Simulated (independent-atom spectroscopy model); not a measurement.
# Electron backscattering and penetration of CeB₂ClO₄

Material: CeB₂ClO₄, density 4.088 g/cm³ (from a cell in the Crystallography Open Database). Monte Carlo simulation with 6000 electron tracks, free-atom Dirac elastic cross sections and the Joy-Luo stopping power; no straggling, secondaries or channelling.

Input settings:

```yaml
task: "sem"
elements: ["Ce", "B", "Cl", "O"]
counts: [1, 2, 1, 4]
density: 4.088   # g/cm^3
beam_energy: [2, 5, 20]   # keV
tilt: 30   # deg
```

Beam tilt 30° from the normal.

```
beam (keV)  backscatter coefficient  mean exit energy / beam energy  depth holding 99 % of tracks (nm)  median deposition depth (nm)  radius holding 90 % of exits (nm)
         2                     0.30                            0.68                                 58                            17                                 31
         5                     0.31                            0.68                                230                            69                                130
        20                     0.33                            0.70                               2200                           670                               1300
```

Run: 0.62 s of CPU time on 1 thread of Intel(R) Xeon(R) Processor @ 2.60GHz (shared host), peak memory 0.87 GiB.
